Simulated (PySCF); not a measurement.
A molecule has these computed properties:

| Property | Value |
|---|---|
| highest occupied level (PBE/def2-TZVP, PySCF; gas phase, geometry B3LYP-D3(BJ)/def2-SVP) | -6.83 eV |
| mean static polarisability (PBE/def2-TZVP, PySCF; gas phase, geometry B3LYP-D3(BJ)/def2-SVP) | 69.4 bohr³ |
| dipole moment (PBE0/def2-TZVP, PySCF; gas phase, geometry B3LYP-D3(BJ)/def2-SVP) | 0.74 D |
| dipole moment (PBE/def2-TZVP, PySCF; gas phase, geometry B3LYP-D3(BJ)/def2-SVP) | 0.78 D |
| highest occupied level (PBE0/def2-TZVP, PySCF; gas phase, geometry B3LYP-D3(BJ)/def2-SVP) | -7.99 eV |
| orbital gap (PBE0/def2-TZVP, PySCF; gas phase, geometry B3LYP-D3(BJ)/def2-SVP) | 8.46 eV |
| orbital gap (PBE/def2-TZVP, PySCF; gas phase, geometry B3LYP-D3(BJ)/def2-SVP) | 6.56 eV |
| mean static polarisability (PBE0/def2-TZVP, PySCF; gas phase, geometry B3LYP-D3(BJ)/def2-SVP) | 67.4 bohr³ |

Problem. To which candidate do these values belong?
A. C6H6O (SMILES C=C1C=CCC1=O)
B. C2H8Sn (SMILES [CH3][SnH2][CH3])
C. C2H10N2Sn (SMILES C[N](C)[SnH2][NH2])
D. HCl2FOSn (SMILES [OH][Sn]([F])([Cl])[Cl])

Solution. B, C2H8Sn (SMILES [CH3][SnH2][CH3]). The others differ: HCl2FOSn (SMILES [OH][Sn]([F])([Cl])[Cl]) has orbital gap 3.92 eV (PBE/def2-TZVP, PySCF) and highest occupied level -8.11 eV (PBE/def2-TZVP, PySCF); C6H6O (SMILES C=C1C=CCC1=O) has dipole moment 2.85 D (PBE/def2-TZVP, PySCF; gas phase, geometry PBE-D3(BJ)/def2-SVP) and orbital gap 2.87 eV (PBE/def2-TZVP, PySCF; gas phase, geometry PBE-D3(BJ)/def2-SVP); C2H10N2Sn (SMILES C[N](C)[SnH2][NH2]) has orbital gap 3.76 eV (PBE/def2-TZVP, PySCF; gas phase, geometry r2SCAN-D4/def2-SVP) and highest occupied level -4.62 eV (PBE/def2-TZVP, PySCF; gas phase, geometry r2SCAN-D4/def2-SVP).
